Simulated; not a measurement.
CeO2:
Space group Fm-3m (No. 225); a = 5.464 Å, b = 5.464 Å, c = 5.464 Å, α = 90.00°, β = 90.00°, γ = 90.00°

| atom | site | symmetry | x | y | z |
|---|---|---|---|---|---|
| Ce | 4a | m-3m | 0.0000 | 0.0000 | 0.0000 |
| O | 8c | -43m | 0.2500 | 0.2500 | 0.2500 |
(The calculation used a cell of 3 atoms; values per cell refer to that cell.)

This is the PBE-relaxed structure.

**Question.** All from PBE in a plane-wave PAW code, unless another level is named. Give the smallest direct gap on the standard path.

**Answer.** 1.97 eV.

**Question.** Next, the electron effective mass?

**Answer.** 1.4, 11, 11 mₑ (principal values).

**Question.** And the formation energy from the elements (no fitted shifts)?

**Answer.** -3.41 eV/atom.

**Question.** What about the conduction-band minimum?

**Answer.** at L (4 equivalent valleys).

**Question.** Predict the weight of the valence-edge state by species (Voronoi cells).

**Answer.** O 85 %, Ce 15 %.

**Question.** Predict the valence-band maximum.

**Answer.** on the K–Γ line, 29 % of the way from K.

The PBE relaxation kept the symmetry of its start. The workflow began spin-polarised and lost its moments. The 4f shell is in the valence. No Hubbard U is applied. The references are the lowest solids computed at this level, not always the standard phases (solids in place of the gases). Spin–orbit coupling is left out wherever it is not named.

Potentials: the later of the program's two PAW sets.
